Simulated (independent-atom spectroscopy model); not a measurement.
X-ray reflectivity of In / Al₂O₃

Simulated: specular X-ray reflectivity by Parratt recursion with Névot-Croce roughness and Henke factors; no beam divergence or background; θ is the grazing angle of incidence, not 2θ. Photon energy 8047.8 eV; layers from the top.

```csv
layer,density (g/cm³),thickness (nm),roughness of its top (nm)
In,6.86,3.03,0.55
Al₂O₃,3.95,substrate,0.59
```

| θ (°) | log₁₀ R |
| --- | --- |
| 0.1 | -0.02 |
| 0.15 | -0.04 |
| 0.2 | -0.06 |
| 0.25 | -0.08 |
| 0.3 | -0.51 |
| 0.35 | -0.96 |
| 0.4 | -1.22 |
| 0.45 | -1.42 |
| 0.5 | -1.59 |
| 0.55 | -1.74 |
| 0.6 | -1.89 |
| 0.65 | -2.03 |
| 0.7 | -2.16 |
| 0.75 | -2.30 |
| 0.8 | -2.43 |
| 0.85 | -2.57 |
| 0.9 | -2.71 |
| 0.95 | -2.85 |
| 1 | -3.00 |
| 1.05 | -3.15 |
| 1.1 | -3.31 |
| 1.15 | -3.47 |
| 1.2 | -3.63 |
| 1.25 | -3.80 |
| 1.3 | -3.98 |
| 1.35 | -4.15 |
| 1.4 | -4.31 |
| 1.45 | -4.47 |
| 1.5 | -4.60 |
| 1.55 | -4.70 |
| 1.6 | -4.78 |
| 1.65 | -4.83 |
| 1.7 | -4.87 |
| 1.75 | -4.90 |
| 1.8 | -4.94 |
| 1.85 | -4.97 |
| 1.9 | -5.02 |
| 1.95 | -5.07 |
| 2 | -5.13 |
| 2.05 | -5.19 |
| 2.1 | -5.27 |
| 2.15 | -5.35 |
| 2.2 | -5.44 |
| 2.25 | -5.53 |
| 2.3 | -5.64 |
| 2.35 | -5.75 |
| 2.4 | -5.87 |
| 2.45 | -5.99 |
| 2.5 | -6.13 |
| 2.55 | -6.26 |

The reflectivity stays below one half from 0.3° on. Away from its ends the grid shows no minima deeper than 0.02 in log₁₀ R, and log₁₀ R is -6.3 at 2.55°.
